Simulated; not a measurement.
## PtC: computed property card

PtC:
Space group F-43m (No. 216); a = 4.6691 Å, b = 4.6691 Å, c = 4.6691 Å, α = 90.00°, β = 90.00°, γ = 90.00°

```csv
atom,site,symmetry,x,y,z
Pt,4a,-43m,0.0000,0.0000,0.0000
C,4d,-43m,0.7500,0.7500,0.7500
```
(The calculation used a cell of 2 atoms; values per cell refer to that cell.)

Space group F-43m (No. 216), zinc blende; conventional cell a = 4.6691 Å, b = 4.6691 Å, c = 4.6691 Å, α = 90.00°, β = 90.00°, γ = 90.00°.

Method: plane-wave PAW PBEsol. Structure relaxed to zero pressure with the same functional. Other levels are named where they apply.

Cell and energy:

| Quantity | Result |
|---|---|
| Volume per atom | 12.72 Å³ |
| Density | 13.51 g/cm³ |
| Formation energy from the elements (no fitted shifts) | 0.88 eV/atom |

Electronic structure:

| Item | Value |
|---|---|
| Electronic character | metallic (no gap) |
| Density of states at the Fermi level | 0.42 states/eV per atom (mean over ±0.08 eV) |
| Gap with spin–orbit coupling | none (metallic) |

Mechanics:

| Item | Value |
|---|---|
| Bulk modulus (Birch–Murnaghan fit) | 242 GPa |
| Pressure derivative B′ | 4.7 |
| Elastic constants (relaxed ions, GPa) | C11 = 276, C12 = 226, C44 = 48.3 |
| Mechanical stability | stable (all eigenvalues of C positive) |
| Hill bulk and shear moduli | 243 and 36.9 GPa |
| Young's modulus | 105 GPa |
| Poisson's ratio | 0.43 |
| Debye temperature from the elastic constants | 240 K |

Phonons:

| Item | Result |
|---|---|
| Highest zone-centre frequency | 567 cm^-1 |
| Zone-centre stability | no imaginary mode at Γ |

The start of the workflow was typed in or built on a structure type; neither database checked (COD, Materials Project) lists it. Its standing as an ambient phase is unchecked. Symmetry was held in the PBEsol relaxation. The run is not spin-polarised. Its formation energy is positive at this level, so the cell may be metastable or incomplete. As this level gives no gap, shear constants depend on the k-mesh and smearing (Fermi–Dirac, 0.1 eV here). As this level gives no gap, phonon frequencies hold no LO–TO term and depend on the k-mesh and smearing (Fermi–Dirac, 0.1 eV here). The references are the lowest solids computed at this level, not always the standard phases. Scalar-relativistic: spin–orbit coupling is off unless named, which matters more the heavier the elements.

Potentials: the earlier of the program's two PAW sets. The files were generated under PBE; for other functionals the program regenerates the frozen cores, and for LDA and PBEsol the local potential too.
